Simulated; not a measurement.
SnTe (R3m), relaxed with PBE (plane waves, PAW): a = b = 4.526 Å, c = 11.242 Å, α = β = 90.00°, γ = 120.00°.

| Item | Value |
|---|---|
| gap (eV) | 0.26 |
| ΔH_f (eV/atom) | -0.29 |
| B₀ by P(V) fit (GPa) | 29.9 |

Question: The same phase is relaxed and computed with r²SCAN in the same code. What are the cell and these values now?

Answer: a = 4.490 Å, b = 4.490 Å, c = 11.322 Å, α = 90.00°, β = 90.00°, γ = 120.00°.

- gap (eV) = 0.41
- ΔH_f (eV/atom) = -0.27
- B₀ by P(V) fit (GPa) = 28.7

Constructed cells (a structure type filled with these elements, in neither database checked): SnTe, R3m (Sn on 3a, Te on 3a). Not the usual ambient phase: SnTe, R3m (Sn on 3a, Te on 3a). All cells were relaxed under the symmetry of their starts (and spin orders); stability against distortions was not tested throughout. Spin–orbit coupling is left out wherever it is not named.

Potentials: the later of the program's two PAW sets.

The program is a plane-wave DFT code.

Formation energies count from the lowest solids of the elements computed at the same level, not from gases.
